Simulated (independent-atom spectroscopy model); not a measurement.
Model calculation of the refractive index n = 1 − δ + i β from Henke atomic scattering factors, independent atoms; the tables cover 30 eV to 30 keV.

The intended calculation: Nd₂Si₂PbSe₈, density 5.418 g/cm³, photon energy 9251.7 eV.

Task: This was typed. What does the program do?

```yaml
formula: Nd2Si2PbSe8
density: 5418   # g/cm3
photon_energy: 9251.7   # eV
```

Result: It runs and returns δ = 1.081e-02, β = 7.412e-04. The density was typed in kg/m³, 1000 times too large, and δ and β scale with it. The sound input gives δ = 1.081e-05 and β = 7.412e-07.
